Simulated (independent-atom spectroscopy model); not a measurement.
# Li₁₆Nb₂N₈O: ion backscattering

Material: Li₁₆Nb₂N₈O, density 2.651 g/cm³ (from a DFT-relaxed cell). Calculated for a thin film: kinematic factor at the mean atomic weight, Rutherford cross section in the laboratory frame with L'Ecuyer screening, area = atoms × cross section. Energy loss, isotope splitting and nuclear resonances are left out, resolution is ideal, and atoms about as light as the ion give no peak.

Conditions: 2 MeV ⁴He ions, scattering angle 150°.

| energy (keV) | assignment | relative intensity | kinematic factor | cross section (b/sr) |
| --- | --- | --- | --- | --- |
| 169 | Li | 2.1 | 0.0844 | 0.00652 |
| 667 | N | 10.1 | 0.3333 | 0.0628 |
| 770 | O | 1.7 | 0.3848 | 0.0850 |
| 1703 | Nb | 100.0 | 0.8514 | 2.48 |

Q: How do the shares of the listed intensity compare with the atomic fractions?

A: Nb: 87.7 % of the intensity, 7.4 % of the atoms; N: 8.9 % of the intensity, 29.6 % of the atoms; Li: 1.8 % of the intensity, 59.3 % of the atoms; O: 1.5 % of the intensity, 3.7 % of the atoms. The Rutherford cross section grows roughly as Z².
